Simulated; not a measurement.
A starting guess for AgPt:

```yaml
crystal:
  lattice:
    - [2.84257, 0.00000, 0.00000]
    - [0.00000, 2.84257, 0.00000]
    - [0.00000, 0.00000, 4.02000]
  atoms:
    - { symbol: Ag, position: [0.00000, 0.00000, 0.00000] }
    - { symbol: Pt, position: [0.50000, 0.50000, 0.50000] }
```

**Question.** What pressure does plane-wave PAW PBEsol find here?

**Answer.** -5.9 GPa.

**Question.** Cell and atoms are relaxed under the start's symmetry. What changes?

**Answer.** The volume shrinks by 3.1 % and the energy changes by -22 meV/atom; space group P4/mmm. Structure at the end of this first relaxation, on a coarse k-mesh:
```yaml
crystal:
  lattice:
    - [2.74639, 0.00000, 0.00000]
    - [0.00000, 2.74639, 0.00000]
    - [0.00000, 0.00000, 4.17144]
  atoms:
    - { symbol: Ag, position: [0.00000, 0.00000, 0.00000] }
    - { symbol: Pt, position: [0.50000, 0.50000, 0.50000] }
```

The start of the workflow was typed in or built on a structure type; neither database checked (COD, Materials Project) lists it. Its standing as an ambient phase is unchecked. The PBEsol relaxation kept the symmetry of its start; whether a distortion lowers the energy is not shown. The run is not spin-polarised. Scalar-relativistic: spin–orbit coupling is off unless named, which matters more the heavier the elements.

Potentials: the earlier of the program's two PAW sets. The files were generated under PBE; for other functionals the program regenerates the frozen cores, and for LDA and PBEsol the local potential too.
